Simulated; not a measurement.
Rb3FeF6:
```cif
data_F6FeRb3
_chemical_formula_sum 'Rb3 Fe1 F6'
_space_group_name_H-M_alt 'P 1'
_space_group_IT_number 1
_cell_length_a 6.42701
_cell_length_b 6.42701
_cell_length_c 6.42701
_cell_angle_alpha 60.000
_cell_angle_beta 60.000
_cell_angle_gamma 60.000
loop_
_space_group_symop_operation_xyz
  'x, y, z'
loop_
_atom_site_label
_atom_site_type_symbol
_atom_site_fract_x
_atom_site_fract_y
_atom_site_fract_z
_atom_site_occupancy
Rb1 Rb 0.25000 0.25000 0.25000 1
Rb2 Rb 0.75000 0.75000 0.75000 1
Rb3 Rb 0.50000 0.50000 0.50000 1
Fe1 Fe 0.00000 0.00000 0.00000 1
F1 F 0.78703 0.21297 0.21297 1
F2 F 0.21297 0.78703 0.78703 1
F3 F 0.21297 0.78703 0.21297 1
F4 F 0.78703 0.21297 0.78703 1
F5 F 0.21297 0.21297 0.78703 1
F6 F 0.78703 0.78703 0.21297 1
```
The run started spin-polarised and ended ferromagnetic.

Relaxed with r²SCAN. Independent-particle spectrum: no excitons, no local fields, no scissors shift; 0.1 eV broadening; ε₁ of the summed bands alone.

Tabulate the dielectric function from r²SCAN (plane waves, PAW).



| E (eV) | ε₁ xx | ε₂ xx |
|---|---|---|
| 0.0 | 2.13 | 0.00 |
| 0.5 | 2.13 | 0.00 |
| 1.0 | 2.14 | 0.00 |
| 1.5 | 2.16 | 0.00 |
| 2.0 | 2.18 | 0.00 |
| 2.5 | 2.21 | 0.00 |
| 3.0 | 2.27 | 0.00 |
| 3.5 | 2.34 | 0.00 |
| 4.0 | 2.47 | 0.00 |
| 4.5 | 2.81 | 0.01 |
| 5.0 | 3.33 | 2.47 |
| 5.5 | 1.86 | 0.00 |
| 6.0 | 2.76 | 0.25 |
| 6.5 | 1.20 | 1.27 |
| 7.0 | 2.20 | 0.02 |
| 7.5 | 2.38 | 2.07 |
| 8.0 | 1.44 | 0.53 |
| 8.5 | 2.07 | 0.57 |
| 9.0 | 2.11 | 0.52 |
| 9.5 | 2.09 | 0.52 |
| 10.0 | 2.42 | 0.45 |
| 10.5 | 3.02 | 1.40 |
| 11.0 | 1.19 | 1.62 |
| 11.5 | 1.27 | 0.86 |
| 12.0 | 1.50 | 0.67 |

With all bands, ε∞ without local fields is 2.26.

Space group Fm-3m. The first step of the workflow began from a Materials Project structure, measured or hypothetical; the Crystallography Open Database copy checked does not list it. Its standing as an ambient phase is unchecked. The r²SCAN relaxation kept the symmetry of its start; its stability against distortions is not shown here. The final state is ferromagnetic, chosen from 3 collinear starts compared on coarse meshes (ties went to the first, and starts can fall back to one state), not a proven ground state. Other orbital occupations within this spin state were not tried. No Hubbard U is applied. Scalar-relativistic: spin–orbit coupling is off unless named, which matters more the heavier the elements.

Potentials: the later of the program's two PAW sets.
